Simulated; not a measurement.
An input:

Input:
```yaml
crystal:
  lattice:
    - [0.0, 3.2364, 3.2364]
    - [3.2364, 0.0, 3.2364]
    - [3.2364, 3.2364, 0.0]
  atoms:
    - { symbol: Na, position: [0.0, 0.0, 0.0] }
    - { symbol: I, position: [0.5, 0.5, 0.5] }
kpoints:
  mp_grid: { grid: [7, 7, 7] }
basis: { xc_grid: 2 }
hamiltonian:
  xc: pbesol
  pseudopotentials: { kind: paw }
scf:
  occupations: { method: gaussian, width: 0.05 }
relax:
  f_tol: 0.02
  max_steps: 150
  cell: {}
output: { eigenvalues: true }
```

Q: How many symmetry operations and irreducible k-points will the run report?

A: 48 operations, 20 of 343 k-points.

Q: With a cutoff of 420 eV, how many plane waves at Γ?

A: 1363.

It took around 6 core-seconds (rough) on shared server cores.

Space group Fm-3m (rock salt). The PBEsol relaxation kept the symmetry of its start. Scalar-relativistic: spin–orbit coupling is off unless named, which matters more the heavier the elements.

Potentials: the later of the program's two PAW sets.

The program is a plane-wave DFT code.
